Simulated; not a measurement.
TlCl:
Space group Pm-3m (No. 221); a = b = c = 3.931 Å, α = β = γ = 90.00°

```tsv
atom	site	symmetry	x	y	z
Tl	1a	m-3m	0.0000	0.0000	0.0000
Cl	1b	m-3m	0.5000	0.5000	0.5000
```

Relaxed with r²SCAN+D4.

Q: Decompose the optical modes at the zone centre into irreducible representations, and say which are infrared and Raman allowed.

A: Point group m-3m: Γ_opt = T1u. Infrared: T1u. Raman: none.

Q: Assign frequencies (DFPT, r²SCAN+D4 in a plane-wave PAW code; without the LO–TO term).

A: T1u 19i cm⁻¹.

Symmetry was held in the r²SCAN+D4 relaxation; phonons on a q-mesh show weakly imaginary modes. Scalar-relativistic: spin–orbit coupling is off unless named, which matters more the heavier the elements.

Potentials: the later of the program's two PAW sets.
